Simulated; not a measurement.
**Is this GaCu₃As₄ stable against decomposition?**

Theory: DFT PBE, scalar-relativistic, plane waves, PAW. Settings: cutoff 420 eV, Γ-centred meshes spaced at most about 0.3 Å⁻¹, and about 0.25 Å⁻¹ or finer for metals (2π included), Gaussian smearing. No spin polarisation.

Energies over the elements count from the elements' standard structures at the same level, with no fitted energy shifts.

All energies are static (0 K, no zero-point motion). The reference form of As is held partly by dispersion forces, which this level lacks.

The competitors are the elements and 11 reference phases of this chemical system (from databases or known types, among them Cu2As, Cu2As3, Cu3As, Cu3As4, Cu5As2, CuAs, CuAs2, Ga2Cu), relaxed at the same level; other known phases may be missing.

The candidate was reached from: ordered mixture on the cation sites of rock salt.

```
Ga Cu As
1.0
     5.14711    0.00000    0.00000
     0.00000    5.14711    0.00000
     0.00000    0.00000    5.14711
Ga Cu As
1 3 4
Direct
  0.50000 0.50000 0.50000
  0.50000 0.00000 0.00000
  0.00000 0.50000 0.00000
  0.00000 0.00000 0.50000
  0.00000 0.50000 0.50000
  0.50000 0.00000 0.50000
  0.50000 0.50000 0.00000
  0.00000 0.00000 0.00000
```

Question: Is it stable, and against what?

Answer: Not stable. Its formation energy is 0.139 eV/atom. The lowest competing mixture at this composition is this:

| phase | space group | source | share of atoms | ΔE_f (eV/atom) |
| --- | --- | --- | --- | --- |
| Cu | - | element | 0.3750 | -0.0001 |
| As | - | element | 0.3750 | -0.0005 |
| GaAs | F-43m (No. 216) | COD | 0.2500 | -0.352 |

The lowest database cells of Cu (-0.0001) and As (-0.0005) lie slightly below the reference, hence the non-zero entries.

The mixture lies at -0.088 eV/atom, and the candidate lies 0.23 eV/atom above it. The candidate matches no cell in the subsets of the Crystallography Open Database and the Materials Project at hand. A phase this far over the hull is unlikely to be made.
